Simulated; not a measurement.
LiF in space group P6_3/mmc (No. 194; Li on 2c, F on 2d) under volume change, plane-wave PAW PBE+D3(BJ), shape and atoms relaxed at each volume.

| V (Å³/atom) | E − E(relaxed) (meV/atom) | P (GPa) | gap on the k-mesh (eV) |
|---|---|---|---|
| 8.550 | 17.2 | 7.06 | 8.28 |
| 8.832 | 7.3 | 4.33 | 8.10 |
| 9.113 | 1.7 | 2.01 | 7.93 |
| 9.395 | 0.0 | 0.01 | 7.77 |
| 9.677 | 1.5 | -1.69 | 7.62 |
| 9.959 | 5.8 | -3.16 | 7.47 |
| 10.241 | 12.5 | -4.42 | 7.33 |

Task: What does a third-order Birch–Murnaghan fit give for V₀, B₀ and B′?

Result: V₀ = 9.40 Å³/atom, B₀ = 61.4 GPa, B′ = 4.1.

Task: How does the gap respond to pressure near equilibrium?

Result: dE_g/d ln V ≈ -5.3 eV, so dE_g/dP = −(dE_g/d ln V)/B₀ ≈ 86 meV/GPa (for the gap sampled on this mesh).

The start of the workflow was typed in or built on a structure type; neither database checked (COD, Materials Project) lists it. It is not the phase usual at ambient conditions (space group No. 225). Symmetry was held in the PBE+D3(BJ) relaxation; its stability against distortions is not shown here. The volume moved by -41 % from the start of the relaxation.

Potentials: the later of the program's two PAW sets.
